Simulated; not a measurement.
Input:

Input:
```yaml
crystal:
  lattice:
    - [4.1437, 0.0, 0.0]
    - [0.0, 4.1437, 0.0]
    - [0.0, 0.0, 4.1437]
  atoms:
    - { symbol: Cs, position: [0.0, 0.0, 0.0] }
    - { symbol: Cl, position: [0.5, 0.5, 0.5] }
kpoints:
  mp_grid: { grid: [7, 7, 7] }
hamiltonian:
  xc: r2scan
  pseudopotentials: { paw: { folder: ./paw }, kind: paw }
scf:
  occupations: { method: gaussian, width: 0.01 }
relax:
  f_tol: 0.002
  max_steps: 60
  cell: { stress_tol: 0.004 }
output: { eigenvalues: true }
```

Output (shortened):

```
Pseudopotential: Cs, paw, valence charge 9
Pseudopotential: Cl, paw, valence charge 7
Functional definition: r2SCAN
Crystal: 2 atoms, lattice volume = 71.148 Å³
Basis set: ecut = 500 eV, 1839 PW (Γ), exchange–correlation on 128×128×128 points (64 copies of the dense FFT grid, shifted against one another)
Bands: 12, of which v1, the nominal top of the filled ones, is band 8 counted from 1 (7 counted from 0)
Symmetry: 48 space group operations
Space group: Pm-3m (ITA 221), of the structure as read, at distance tolerance 4.1e-5 Å
k-points: 20 of 343
SCF iter   1: F=—  HF=-6774.545571 eV  |F-HF|=—  |Δ(HF+E_count)|=         —  Δρ=3.42e-2  dr2=1.36e0  dr2_τ=1.74e-2  ethr=3.10e-3  ⟨swp⟩=7.2  Hψ=1804  notcnv=0
preconditioner: auto → none
SCF iter   2: F=—  HF=-6774.077894 eV  |F-HF|=—  |Δ(HF+E_count)|=   4.68e-1  Δρ=8.45e-3  dr2=6.00e-2  dr2_τ=2.51e-2  ethr=3.10e-3  ⟨swp⟩=3.6  Hψ=712  notcnv=0
SCF iter   3: F=—  HF=-6774.066140 eV  |F-HF|=—  |Δ(HF+E_count)|=   1.18e-2  Δρ=3.78e-3  dr2=7.56e-3  dr2_τ=4.46e-4  ethr=3.75e-4  ⟨swp⟩=2.3  Hψ=561  notcnv=0
SCF iter   4: F=—  HF=-6774.067856 eV  |F-HF|=—  |Δ(HF+E_count)|=   1.72e-3  Δρ=6.10e-4  dr2=1.95e-4  dr2_τ=3.47e-5  ethr=4.72e-5  ⟨swp⟩=3.0  Hψ=471  notcnv=0
SCF iter   5: F=—  HF=-6774.067961 eV  |F-HF|=—  |Δ(HF+E_count)|=   1.05e-4  Δρ=7.52e-5  dr2=1.30e-6  dr2_τ=2.86e-7  ethr=1.22e-6  ⟨swp⟩=3.0  Hψ=482  notcnv=0
SCF iter   6: F=—  HF=-6774.067961 eV  |F-HF|=—  |Δ(HF+E_count)|=   4.61e-8  Δρ=6.43e-6  dr2=5.51e-8  dr2_τ=2.66e-9  ethr=6.25e-10  ⟨swp⟩=7.7  Hψ=1645  notcnv=0
SCF iter   7: F=-6774.067961 eV  HF=-6774.067961 eV  |F-HF|=7.17e-10  |Δ(HF+E_count)|=   5.30e-9  Δρ=9.21e-7  dr2=1.30e-9  dr2_τ=7.17e-11  ethr=3.45e-10  ⟨swp⟩=3.0  Hψ=883  notcnv=0
SCF 1 converged in 7 iterations: F = -6774.067961 eV  dr2 = 1.30e-9
relax step   1: F+E_penalty+E_count = -6774.06796096 eV  Δ(F+E_penalty+E_count) = +0.000e0 eV  max|allowed force component| = 0.0 eV/Å  Δτ_max = 0.0000 Å  P = -0.046 GPa  Ω = 71.148 Å³  (7 SCF iters, dr2 threshold 1.00e-7 eV, accepted)
Crystal: 2 atoms, lattice volume = 71.065 Å³
iter 1 solved again at ethr=9.14e-9 eV; its pass at ethr=3.10e-3 eV (dr2=1.46e-6 eV) is discarded
SCF iter   1: F=—  HF=-6774.067968 eV  |F-HF|=—  |Δ(HF+E_count)|=         —  Δρ=2.23e-5  dr2=7.97e-7  dr2_τ=2.43e-6  ethr=9.14e-9  ⟨swp⟩=2.0  Hψ=1868  notcnv=0
preconditioner: auto → none
SCF iter   2: F=—  HF=-6774.067981 eV  |F-HF|=—  |Δ(HF+E_count)|=   1.28e-5  Δρ=8.91e-6  dr2=5.47e-8  dr2_τ=9.70e-9  ethr=4.98e-9  ⟨swp⟩=2.0  Hψ=430  notcnv=0
SCF iter   3: F=—  HF=-6774.067981 eV  |F-HF|=—  |Δ(HF+E_count)|=   9.85e-9  Δρ=3.91e-6  dr2=8.33e-9  dr2_τ=3.52e-10  ethr=3.29e-11  ⟨swp⟩=6.8  Hψ=1241  notcnv=0
SCF iter   4: F=-6774.067981 eV  HF=-6774.067981 eV  |F-HF|=1.39e-10  |Δ(HF+E_count)|=   1.30e-9  Δρ=7.33e-7  dr2=4.96e-10  dr2_τ=4.91e-11  ethr=3.29e-11  ⟨swp⟩=5.0  Hψ=826  notcnv=0
SCF 2 converged in 4 iterations: F = -6774.067981 eV  dr2 = 4.96e-10
relax step   2: F+E_penalty+E_count = -6774.06798091 eV  Δ(F+E_penalty+E_count) = -1.995e-5 eV  max|allowed force component| = 0.0 eV/Å  Δτ_max = 0.0000 Å  P = -0.025 GPa  Ω = 71.065 Å³  energy of the carried Pulay correction = +1.536e-6 eV  (4 SCF iters, dr2 …
Crystal: 2 atoms, lattice volume = 70.969 Å³
Basis set: ecut = 500 eV, 1791 PW (Γ), exchange–correlation on 128×128×128 points (64 copies of the dense FFT grid, shifted against one another)
iter 1 solved again at ethr=1.30e-8 eV; its pass at ethr=3.10e-3 eV (dr2=2.08e-6 eV) is discarded
SCF iter   1: F=—  HF=-6774.067973 eV  |F-HF|=—  |Δ(HF+E_count)|=         —  Δρ=2.68e-5  dr2=1.17e-6  dr2_τ=3.18e-6  ethr=1.30e-8  ⟨swp⟩=2.0  Hψ=1867  notcnv=0
preconditioner: auto → none
SCF iter   2: F=—  HF=-6774.067990 eV  |F-HF|=—  |Δ(HF+E_count)|=   1.69e-5  Δρ=1.05e-5  dr2=7.55e-8  dr2_τ=1.44e-8  ethr=7.28e-9  ⟨swp⟩=2.0  Hψ=456  notcnv=0
SCF iter   3: F=—  HF=-6774.067990 eV  |F-HF|=—  |Δ(HF+E_count)|=   1.11e-8  Δρ=4.66e-6  dr2=1.19e-8  dr2_τ=5.03e-10  ethr=4.72e-10  ⟨swp⟩=2.6  Hψ=366  notcnv=0
SCF iter   4: F=-6774.067990 eV  HF=-6774.067990 eV  |F-HF|=1.48e-10  |Δ(HF+E_count)|=   1.49e-9  Δρ=7.59e-7  dr2=5.20e-10  dr2_τ=4.94e-11  ethr=9.41e-12  ⟨swp⟩=3.0  Hψ=1021  notcnv=0
SCF 3 converged in 4 iterations: F = -6774.067990 eV  dr2 = 5.20e-10
relax step   3: F+E_penalty+E_count = -6774.06799001 eV  Δ(F+E_penalty+E_count) = -9.103e-6 eV  max|allowed force component| = 0.0 eV/Å  Δτ_max = 0.0000 Å  P = +0.000 GPa  Ω = 70.969 Å³  energy of the carried Pulay correction = +3.296e-6 eV  (4 SCF iters, dr2 …
Crystal: 2 atoms, lattice volume = 70.969 Å³
iter 1 solved again at ethr=9.15e-7 eV; its pass at ethr=3.10e-3 eV (dr2=1.46e-4 eV) is discarded
SCF iter   1: F=—  HF=-6774.067988 eV  |F-HF|=—  |Δ(HF+E_count)|=         —  Δρ=9.23e-7  dr2=6.80e-10  dr2_τ=2.57e-10  ethr=9.15e-7  ⟨swp⟩=3.1  Hψ=2546  notcnv=0
preconditioner: auto → none
SCF iter   2: F=—  HF=-6774.067987 eV  |F-HF|=—  |Δ(HF+E_count)|=   5.06e-7  Δρ=9.14e-7  dr2=4.79e-10  dr2_τ=8.85e-11  ethr=4.25e-12  ⟨swp⟩=4.5  Hψ=694  notcnv=0
SCF iter   3: F=—  HF=-6774.067987 eV  |F-HF|=—  |Δ(HF+E_count)|=  6.28e-11  Δρ=5.49e-7  dr2=1.32e-10  dr2_τ=1.80e-11  ethr=3.00e-12  ⟨swp⟩=2.0  Hψ=356  notcnv=0
SCF iter   4: F=—  HF=-6774.067987 eV  |F-HF|=—  |Δ(HF+E_count)|=  6.46e-11  Δρ=9.56e-8  dr2=2.23e-12  dr2_τ=8.43e-13  ethr=8.24e-13 (applied; sched 1.00e-12)  ⟨swp⟩=2.0  Hψ=390  notcnv=0
SCF iter   5: F=—  HF=-6774.067987 eV  |F-HF|=—  |Δ(HF+E_count)|=  3.64e-12  Δρ=3.86e-8  dr2=1.42e-12  dr2_τ=1.31e-13  ethr=1.39e-14 (applied; sched 1.00e-12)  ⟨swp⟩=2.4  Hψ=437  notcnv=0
SCF iter   6: F=—  HF=-6774.067987 eV  |F-HF|=—  |Δ(HF+E_count)|=  3.64e-12  Δρ=1.69e-8  dr2=2.64e-13  dr2_τ=7.72e-15  ethr=8.86e-15 (applied; sched 1.00e-12)  ⟨swp⟩=2.0  Hψ=382  notcnv=0
SCF iter   7: F=-6774.067987 eV  HF=-6774.067987 eV  |F-HF|=3.64e-12  |Δ(HF+E_count)|=    0.00e0  Δρ=4.45e-9  dr2=1.84e-14  dr2_τ=6.57e-16  ethr=1.00e-12  ⟨swp⟩=4.2  Hψ=783  notcnv=0
SCF 4 converged in 7 iterations: F = -6774.067987 eV  dr2 = 1.84e-14
relax step   4: F+E_penalty+E_count = -6774.06798712 eV  Δ(F+E_penalty+E_count) = +2.896e-6 eV  max|allowed force component| = 0.0 eV/Å  Δτ_max = 0.0000 Å  P = +0.000 GPa  Ω = 70.969 Å³  stress off target by 4.42e-5 GPa  SCF on the basis re-selected at this …
basis re-selected at this cell: Δ(F+E_penalty+E_count) = +2.896e-6 eV, ΔP =  0.000 GPa vs the last step
the relaxation is at rest under the 48 symmetry operations that the run kept from its start: a minimum is not shown …
SCF converged after 7 iterations
Stability not checked: this state was not tested for a lower state beside it, because too few of the mixer's solves of this state at the end of the SCF gave a …
Free energy (F): -6774.067987 eV
Harris-Foulkes:  -6774.067987 eV  (|F-HF|=3.64e-12)
Internal energy: -6774.067987 eV  (E = F + TS)
E sigma→0 (E₀):  -6774.067987 eV
Fermi energy:    5.509054 eV
--- Per-component energies (eV) ---
  E_band       = -64.428987
  E_kinetic    = 297.231922
  E_local      = -419.458618  (includes V_loc(G=0)·N_el)
  E_nonlocal   = 53.337145
  E_hartree    = 139.182669
  E_xc         = -273.377025
  E_vxc        = -279.973054  (∫ρ·V_xc dr)
  E_paw        = -5753.754929  (= ΣΔE_a)
  E_vpaw       = -7.634026  (= ΣTr[D̂ρ^β])
  E_aug_tail   = 0.000012  (compensation charges beyond the density's cutoff)
  E_vtau       = 13.702296  (kinetic-family band-sum trace: ∫τ·v_τ [+ j·A + Jᵃ·Aᵃ] dr)
  E_ewald      = -817.142638
  E_core_change = -0.086527  (= ΣΔE_core)
  E_smearing   =  0.000000  (= −TS)
  E_closure    =  0.000000  (closes the sum)
  Σ components = -6774.067987   (vs F -6774.067987, Δ=0.00e0)
  [band-id]    e_kinetic+e_local+e_nonlocal+2·e_hartree+e_vxc+e_vpaw+e_augmentation_tail+e_vtau = -64.428984   (vs E_band -64.428987, Δ=2.61e-6)
--- Forces (eV/Å), atoms counted from 1 ---
  atom   1  Cs     0.00000000     0.00000000     0.00000000
  atom   2  Cl     0.00000000     0.00000000     0.00000000
  max |Σ_I F_I| component: 0.0 eV/Å
--- Stress (GPa, compression-positive) ---
        0.000044       0.000000       0.000000
        0.000000       0.000044       0.000000
        0.000000       0.000000       0.000044
  P = ⅓ Tr σ = 0.0000 GPa (0.000 kbar)
--- Band table (eV; the first three rows and the last of 20) ---
  k-point 0: bands = ["-17.3398", "-10.1537", "-3.4576", "-3.4576", "-3.4576", "2.5525", "2.5525", "2.5525", "8.4656", "8.4656", "8.5605", "13.2595"]
  k-point 1: bands = ["-17.3244", "-10.1608", "-3.5665", "-3.4324", "-3.4324", "2.3026", "2.5125", "2.5125", "8.6026", "8.9097", "9.0647", "13.0722"]
  k-point 2: bands = ["-17.2894", "-10.1785", "-3.7911", "-3.3744", "-3.3744", "1.8165", "2.4196", "2.4196", "8.9800", "9.8552", "10.4236", "12.8161"]
  k-point 19: bands = ["-17.1306", "-10.0043", "-3.9831", "-3.9627", "-3.9627", "1.5557", "1.5557", "1.6521", "11.2262", "11.6240", "11.6240", "13.2763"]
--- Relaxed structure (3 steps of the walk, 3 accepted, 1 SCFs on fresh bases) ---
  F+E_penalty+E_count = -6774.06798712 eV   max|allowed force component| = 0.0 eV/Å   (the final SCF, on the basis selected at the relaxed cell)
  cell:  # Å, volume = 70.9688 Å³
    - [4.140211635647028, 0.0, 0.0]
    - [0.0, 4.140211635647028, 0.0]
    - [0.0, 0.0, 4.140211635647028]
  atoms:
    - { symbol: Cs, position: [0.0, 0.0, 0.0] }
    - { symbol: Cl, position: [0.5, 0.5, 0.5] }
```

Cost: very roughly 23 core-seconds on shared cores.

The r²SCAN relaxation kept the symmetry of its start. Scalar-relativistic: spin–orbit coupling is off unless named, which matters more the heavier the elements.

Potentials: the earlier of the program's two PAW sets. The files were generated under PBE; for other functionals the program regenerates the frozen cores, and for LDA and PBEsol the local potential too.

The program is a plane-wave DFT code.
